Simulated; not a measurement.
A run. Input:

Input:
```yaml
crystal:
  lattice:
    - [12.4762784406, 0.0, 0.0]
    - [0.0, 4.9775950011, 0.0]
    - [0.0, 0.0, 8.4816534379]
  atoms:
    - { symbol: Sr, position: [0.1697686442, 0.25, 0.1292289021] }
    - { symbol: Sr, position: [0.8302313558, 0.75, 0.8707710979] }
    - { symbol: Sr, position: [0.3302313558, 0.75, 0.6292289021] }
    - { symbol: Sr, position: [0.6697686442, 0.25, 0.3707710979] }
    - { symbol: I, position: [0.3929115429, 0.25, 0.3738899786] }
    - { symbol: I, position: [0.6070884571, 0.75, 0.6261100214] }
    - { symbol: I, position: [0.1070884571, 0.75, 0.8738899786] }
    - { symbol: I, position: [0.8929115429, 0.25, 0.1261100214] }
    - { symbol: I, position: [0.3766617199, 0.25, 0.8786681705] }
    - { symbol: I, position: [0.6233382801, 0.75, 0.1213318295] }
    - { symbol: I, position: [0.1233382801, 0.75, 0.3786681705] }
    - { symbol: I, position: [0.8766617199, 0.25, 0.6213318295] }
kpoints:
  mp_grid: { grid: [3, 6, 4] }
  band_path:
    path:
      - [[0.0, 0.0, 0.0], [0.5, 0.0, 0.0], [0.5, 0.5, 0.0], [0.0, 0.5, 0.0], [0.0, 0.0, 0.0], [0.0, 0.0, 0.5], [0.5, 0.0, 0.5], [0.5, 0.5, 0.5], [0.0, 0.5, 0.5], [0.0, 0.0, 0.5]]  # Γ-X-S-Y-Γ-Z-U-R-T-Z
      - [[0.5, 0.0, 0.0], [0.5, 0.0, 0.5]]  # X-U
      - [[0.0, 0.5, 0.0], [0.0, 0.5, 0.5]]  # Y-T
      - [[0.5, 0.5, 0.0], [0.5, 0.5, 0.5]]  # S-R
      - [VBM, CBM]
    npoints: 9
hamiltonian:
  xc: r2scan
  pseudopotentials: { kind: paw }
scf:
  n_extra_bands: 24
  convergence: { dr2_threshold: 0.0000000001 }
  occupations: { method: fixed }
checkpoint: { write: static.run }
output:
  forces: true
  stress: true
  eigenvalues: true
  cutoff_correction: 700 eV
  dos:
    e_range: [-15.0, 12.0]
    de: 0.05
    nscf_kmesh: { grid: [4, 9, 5] }
    projected: { site_lists: { cell: [I, Sr] } }
```

Output (shortened):

```
Pseudopotential: Sr, paw, valence charge 10
Pseudopotential: I, paw, valence charge 17
Functional definition: r2SCAN
Crystal: 12 atoms, lattice volume = 526.726 Å³
Basis set: ecut = 500 eV, 13333 PW (Γ), exchange–correlation on 384×160×256 points (64 copies of the dense FFT grid, shifted against one another)
Bands: 112, of which v1, the nominal top of the filled ones, is band 88 counted from 1 (87 counted from 0)
Symmetry: 8 space group operations
Space group: Pnma (ITA 62), of the structure as read, at distance tolerance 8.1e-5 Å
k-points: 24 of 72
SCF iter   1: F=—  HF=-74467.992719 eV  |F-HF|=—  |Δ(HF+E_count)|=         —  Δρ=2.57e-3  dr2=5.93e-2  dr2_τ=1.66e-2  ethr=1.77e-3  ⟨swp⟩=7.6  Hψ=9475  notcnv=0  defer=505
preconditioner: auto → Resta (q_TF=auto, 2.273 Å⁻¹)
SCF iter   2: F=—  HF=-74468.140214 eV  |F-HF|=—  |Δ(HF+E_count)|=   1.47e-1  Δρ=1.41e-3  dr2=1.56e-2  dr2_τ=8.84e-4  ethr=3.37e-5  ⟨swp⟩=5.5  Hψ=6565  notcnv=0  defer=528
SCF iter   3: F=—  HF=-74468.140640 eV  |F-HF|=—  |Δ(HF+E_count)|=   4.26e-4  Δρ=3.26e-4  dr2=6.75e-4  dr2_τ=3.65e-5  ethr=8.89e-6  ⟨swp⟩=4.9  Hψ=3475  notcnv=0  defer=528
SCF iter   4: F=—  HF=-74468.140806 eV  |F-HF|=—  |Δ(HF+E_count)|=   1.67e-4  Δρ=7.67e-5  dr2=4.09e-5  dr2_τ=3.65e-6  ethr=3.84e-7  ⟨swp⟩=2.0  Hψ=3342  notcnv=0  defer=528
SCF iter   5: F=—  HF=-74468.140821 eV  |F-HF|=—  |Δ(HF+E_count)|=   1.50e-5  Δρ=3.21e-5  dr2=6.89e-6  dr2_τ=2.86e-7  ethr=2.33e-8  ⟨swp⟩=2.0  Hψ=4348  notcnv=0  defer=528
SCF iter   6: F=—  HF=-74468.141010 eV  |F-HF|=—  |Δ(HF+E_count)|=   1.89e-4  Δρ=7.68e-6  dr2=5.88e-7  dr2_τ=1.03e-8  ethr=3.91e-9  ⟨swp⟩=2.0  Hψ=4760  notcnv=0  defer=528
SCF iter   7: F=—  HF=-74468.141011 eV  |F-HF|=—  |Δ(HF+E_count)|=   6.98e-7  Δρ=2.02e-6  dr2=2.75e-8  dr2_τ=1.82e-9  ethr=3.34e-10  ⟨swp⟩=2.0  Hψ=3004  notcnv=0  defer=528
SCF iter   8: F=—  HF=-74468.141011 eV  |F-HF|=—  |Δ(HF+E_count)|=   3.59e-8  Δρ=5.57e-7  dr2=1.92e-9  dr2_τ=1.11e-10  ethr=1.56e-11  ⟨swp⟩=2.0  Hψ=4240  notcnv=0  defer=528
SCF iter  10: F=-74468.141011 eV  HF=-74468.141011 eV  |F-HF|=0.00e0  |Δ(HF+E_count)|=  1.02e-10  Δρ=5.70e-8  dr2=1.90e-11  dr2_τ=8.27e-13  ethr=1.00e-12  ⟨swp⟩=20.9  Hψ=21196  notcnv=0
SCF 1 converged in 10 iterations: F = -74468.141011 eV  dr2 = 1.90e-11
NSCF: frozen V_eff on 64 k-points
NSCF: frozen V_eff on 64 k-points
NSCF: frozen V_eff on 64 k-points
NSCF: frozen V_eff on 18 k-points
NSCF: frozen V_eff on 29 k-points
NSCF: frozen V_eff on 10 k-points
NSCF: frozen V_eff on 7 k-points
NSCF: frozen V_eff on 7 k-points
NSCF: frozen V_eff on 122 k-points
NSCF: frozen V_eff on 45 k-points
SCF converged after 10 iterations
Free energy (F): -74468.141011 eV
Harris-Foulkes:  -74468.141011 eV  (|F-HF|=0.00e0)
Internal energy: -74468.141011 eV  (E = F + TS)
E sigma→0 (E₀):  -74468.141011 eV
Estimated correction to a cutoff of 700 eV: -0.014567 eV
Fermi energy:    3.897853 eV
--- Per-component energies (eV) ---
  E_band       = -3776.619103
  E_kinetic    = 2486.442967
  E_local      = -20141.992744  (includes V_loc(G=0)·N_el)
  E_nonlocal   = 83.458343
  E_hartree    = 9558.471390
  E_xc         = -1621.715733
  E_vxc        = -1827.496706  (∫ρ·V_xc dr)
  E_paw        = -49577.893705  (= ΣΔE_a)
  E_vpaw       = -3597.040316  (= ΣTr[D̂ρ^β])
  E_aug_tail   = -0.000236  (compensation charges beyond the density's cutoff)
  E_vtau       = 103.067063  (kinetic-family band-sum trace: ∫τ·v_τ [+ j·A + Jᵃ·Aᵃ] dr)
  E_ewald      = -15254.911571
  E_core_change = 0.000278  (= ΣΔE_core)
  E_smearing   =  0.000000  (= −TS)
  E_closure    =  0.000000  (closes the sum)
  Σ components = -74468.141011   (vs F -74468.141011, Δ=0.00e0)
  [band-id]    e_kinetic+e_local+e_nonlocal+2·e_hartree+e_vxc+e_vpaw+e_augmentation_tail+e_vtau = -3776.618848   (vs E_band -3776.619103, Δ=2.56e-4)
--- Forces (eV/Å), atoms counted from 1 ---
  atom   1  Sr     0.00114136     0.00000000    -0.00007183
  atom   2  Sr    -0.00114136     0.00000000     0.00007183
  atom   3  Sr    -0.00114136     0.00000000    -0.00007183
  atom   4  Sr     0.00114136     0.00000000     0.00007183
  atom   5  I     -0.00177925     0.00000000    -0.00087192
  atom   6  I      0.00177925     0.00000000     0.00087192
  atom   7  I      0.00177925     0.00000000    -0.00087192
  atom   8  I     -0.00177925     0.00000000     0.00087192
  atom   9  I     -0.00059617     0.00000000     0.00075525
  atom  10  I      0.00059617     0.00000000    -0.00075525
  atom  11  I      0.00059617     0.00000000     0.00075525
  atom  12  I     -0.00059617     0.00000000    -0.00075525
  max |Σ_I F_I| component: 4.34e-19 eV/Å
--- Stress (GPa, compression-positive) ---
        0.001518       0.000000       0.000000
        0.000000       0.001031       0.000000
        0.000000       0.000000       0.002493
  P = ⅓ Tr σ = 0.0017 GPa (0.017 kbar)
--- Band table (eV; the first three rows and the last of 24) ---
  k-point 0: bands = ["-40.4361", "-40.4361", "-40.4361", "-40.4361", "-40.4286", "-40.4286", "-40.4286", "-40.4286", "-40.4286", "-40.4286", "-40.4282", "-40.4282", "-40.4199", "-40.4199", "-40.4198", "-40.4198", "-40.4162", "-40.4162", "-40.4162", …
  k-point 1: bands = ["-40.4361", "-40.4361", "-40.4361", "-40.4361", "-40.4286", "-40.4286", "-40.4286", "-40.4286", "-40.4286", "-40.4285", "-40.4282", "-40.4282", "-40.4199", "-40.4199", "-40.4198", "-40.4198", "-40.4162", "-40.4162", "-40.4162", …
  k-point 2: bands = ["-40.4361", "-40.4361", "-40.4361", "-40.4361", "-40.4286", "-40.4286", "-40.4286", "-40.4286", "-40.4286", "-40.4286", "-40.4282", "-40.4282", "-40.4199", "-40.4199", "-40.4198", "-40.4198", "-40.4162", "-40.4162", "-40.4162", …
  k-point 23: bands = ["-40.4361", "-40.4361", "-40.4361", "-40.4361", "-40.4287", "-40.4287", "-40.4287", "-40.4287", "-40.4284", "-40.4284", "-40.4284", "-40.4284", "-40.4199", "-40.4199", "-40.4199", "-40.4199", "-40.4162", "-40.4162", "-40.4162", …
```

Cost: very roughly 40 core-minutes on shared cores.

The first step of the workflow began from a Materials Project structure, measured or hypothetical; the Crystallography Open Database files this formula in space group No. 62, but the cells were not matched. Whether it is the stable phase at ambient conditions was not checked. The r²SCAN relaxation kept the symmetry of its start; its stability against distortions is not shown here. Scalar-relativistic: spin–orbit coupling is off unless named, which matters more the heavier the elements.

Potentials: the later of the program's two PAW sets.

The program is a plane-wave DFT code.
